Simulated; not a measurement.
Crystals of one structure type (zinc blende), relaxed and computed with PBE in a plane-wave PAW code.

```csv
crystal,a (Å),gap (eV),ΔH_f (eV/atom)
GaN,4.548,1.54,-0.43
GaP,5.506,1.58,-0.43
GaAs,5.745,0.16,-0.35
GaSb,___,___,___
InSb,6.635,none,-0.13
```

Q: Complete the blanks.

A: 
- GaSb, a (Å): 6.214
- GaSb, gap (eV): none
- GaSb, ΔH_f (eV/atom): -0.17

All cells were relaxed under the symmetry of their starts (and spin orders); stability against distortions was not tested throughout. Spin–orbit coupling is left out wherever it is not named.

Potentials: the later of the program's two PAW sets.

Formation energies count from the lowest solids of the elements computed at the same level, not from gases.
